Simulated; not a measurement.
Q: Monolayer FSi (capped honeycomb (chair)-type, P-3m1 in the vacuum cell, 4 atoms) is relaxed with PBE in a plane-wave PAW code. What in-plane lattice and thickness result?

A: a = 3.967 Å; 3.96 Å between the outermost nuclei.

Band gap: 0.68 eV (direct). Valence-band maximum: at Γ. Conduction-band minimum: at Γ. Ionisation potential (Kohn–Sham): 6.44 eV. Electron affinity (Kohn–Sham): 5.76 eV. Electron effective mass, in the valley at Γ: 0.16 mₑ. Hole effective mass, in the valley at Γ: band 1: 0.68 mₑ; band 2: 0.10 mₑ.

The layer was typed in or built on a layer type; whether it exists free-standing was not checked. The cell was relaxed with PBE under the symmetry of its start; its stability against distortions is not shown here.

Potentials: the later of the program's two PAW sets.
